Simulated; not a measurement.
Starting cell, SiSe$_{2}$ (SiS2 type, space group Ibam):

```yaml
crystal:
  lattice:
    - [-3.15068, 4.65079, 2.92779]
    - [3.15068, -4.65079, 2.92779]
    - [3.15068, 4.65079, -2.92779]
  atoms:
    - { symbol: Se, position: [0.87171, 0.79484, 0.66655] }
    - { symbol: Se, position: [0.37171, 0.70516, 0.07686] }
    - { symbol: Se, position: [0.62829, 0.29484, 0.92314] }
    - { symbol: Se, position: [0.12829, 0.20516, 0.33345] }
    - { symbol: Si, position: [0.75000, 0.75000, 0.00000] }
    - { symbol: Si, position: [0.25000, 0.25000, 0.00000] }
```

In this cell atom 2 (Se, nearest neighbour Si at 2.289 Å; its periodic images, about 5.86 Å or more away, move with it) is moved by s along Cartesian [110], unit vector (0.707, 0.707, 0.000); all other atoms and the cell stay fixed.

Method: PBEsol (plane waves to 420 eV, PAW, scalar-relativistic). k mesh 6×6×6 (Γ-centred), Fermi-Dirac smearing 0.05 eV. E stands for the smeared free energy. SiSe2 was relaxed with its symmetry unable to fall. ΔE is measured from the undisplaced structure.

| s (Å) | ΔE (meV/cell) |
|---|---|
| -0.230 | withheld |
| -0.184 | 24.8 |
| -0.138 | 13.9 |
| -0.092 | 6.2 |
| -0.046 | 1.6 |
| 0.000 | 0.0 |
| 0.046 | 1.5 |
| 0.092 | 6.3 |
| 0.138 | 14.4 |
| 0.184 | 26.1 |
| 0.230 | 41.7 |

Task: Fit a polynomial form (powers 2, 3, 4) to the given rows and predict ΔE at s = -0.230.

Result: Least squares on the 10 given rows: ΔE = (730.8)·s² + (103.7)·s³ + (632.6)·s⁴, in meV/cell with s in Å; root-mean-square residual 0.03 meV/cell. At -0.230 the fit gives 39.2 meV/cell; the calculation gives 39.0 meV/cell, so the extrapolation is off by 0.2 (+0.5 %). The quadratic term alone would give 38.7 meV/cell.

(A displaced cell: forces are minus the slopes of the energy, force constants its curvatures, and phonons follow from these.)
